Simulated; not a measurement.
In HSE06 in a plane-wave PAW code, GaN in the rock salt structure (Fm-3m) relaxes to a = 4.210 Å. Ga has 6 nearest neighbours from 2.11 Å (octahedral); N has 6 nearest neighbours from 2.11 Å (octahedral).

The Kohn–Sham gap is 1.94 eV (indirect). The valence maximum lies on the K–Γ line, 53 % of the way from K and the conduction minimum at X (3 equivalent valleys). Gap from HSE06 with spin–orbit coupling: 1.94 eV (at the special points and the edges found without it).

An equation-of-state fit gives a bulk modulus of 250 GPa. Bader charges are Ga +1.78, N -1.78 e.

This is a known high-pressure phase of the composition, computed here at zero pressure and temperature. Symmetry was held in the HSE06 relaxation; its stability against distortions is not shown here. The hybrid was solved on a coarse mesh, the path and, where they were found, the r²SCAN edge points; its band edges are the extreme levels among these. Scalar-relativistic: spin–orbit coupling is off unless named, which matters more the heavier the elements.

Potentials: the earlier of the program's two PAW sets. The files were generated under PBE; for other functionals the program regenerates the frozen cores, and for LDA and PBEsol the local potential too.
